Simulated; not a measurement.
The relaxed structure here is a generated cell of Cu: the first start was made by placing the elements on the sites of a structure type, and the end was not matched to a known phase here, so it may be hypothetical. Known forms of Cu include space group No. 225.

One stationary structure of Cu. Calculation: PBEsol (plane waves to 420 eV, PAW, scalar-relativistic).

```cif
data_Cu2
_chemical_formula_sum 'Cu2'
_space_group_name_H-M_alt 'P 1'
_space_group_IT_number 1
_cell_length_a 3.43649
_cell_length_b 3.43649
_cell_length_c 3.43649
_cell_angle_alpha 97.001
_cell_angle_beta 97.001
_cell_angle_gamma 139.134
loop_
_space_group_symop_operation_xyz
  'x, y, z'
loop_
_atom_site_label
_atom_site_type_symbol
_atom_site_fract_x
_atom_site_fract_y
_atom_site_fract_z
_atom_site_occupancy
Cu1 Cu 0.75000 0.25000 0.50000 1
Cu2 Cu 0.00000 0.00000 0.00000 1
```

Q: Determine the symmetry and give the standard cell with its independent sites.

A: Space group I4₁/amd, origin choice 1 (No. 141); a = 4.5541 Å, b = 4.5541 Å, c = 2.3994 Å, α = 90.00°, β = 90.00°, γ = 90.00°

```tsv
atom	site	symmetry	x	y	z
Cu	4a	-4m2	0.0000	0.0000	0.0000
```

This is the AFLOW prototype A_tI4_141_a (A5, as in Sn).

Q: Give the shortest distances between elements (the closest pairs, up to four, under 3.6 Å).

A: Cu–Cu 2.35 Å.

```json
{
 "volume_per_atom": "12.44 Å³",
 "band_gap": "zero (metallic)",
 "Density of states at the Fermi level": "about 0.27 states/eV/atom (0.05 eV Fermi–Dirac broadening, 22×22×22 k-mesh)"
}
```

No spin polarisation in the result.

The run could not lower the symmetry of its start; a shaken copy of this end point relaxes with PBEsol to Fm-3m (No. 225), 0.37 eV/atom lower.
